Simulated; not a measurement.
Data:

AgW:
```yaml
crystal:
  lattice:
    - [1.34328, -5.45295, 0.00000]
    - [1.34328, 5.45295, 0.00000]
    - [0.00000, 0.00000, 4.46471]
  atoms:
    - { symbol: Ag, position: [0.68454, 0.31546, 0.25000] }
    - { symbol: W, position: [0.94106, 0.05894, 0.25000] }
    - { symbol: Ag, position: [0.31546, 0.68454, 0.75000] }
    - { symbol: W, position: [0.05894, 0.94106, 0.75000] }
```

This is the PBEsol-relaxed structure.

Q: All from PBEsol in a plane-wave PAW code, unless another level is named. Give the density of states at the Fermi level.

A: 0.67 states/eV per atom (mean over ±0.08 eV).

Q: Next, the formation energy from the elements (no fitted shifts)?

A: 0.71 eV/atom.

Space group Cmcm. The start of the workflow was typed in or built on a structure type; neither database checked (COD, Materials Project) lists it. Whether it is the stable phase at ambient conditions was not checked. The PBEsol relaxation kept the symmetry of its start; its stability against distortions is not shown here. The run is not spin-polarised. Its formation energy is positive at this level, so the cell may be metastable or incomplete. The references are the lowest solids computed at this level, not always the standard phases. Scalar-relativistic: spin–orbit coupling is off unless named, which matters more the heavier the elements.

Potentials: the earlier of the program's two PAW sets. The files were generated under PBE; for other functionals the program regenerates the frozen cores, and for LDA and PBEsol the local potential too.
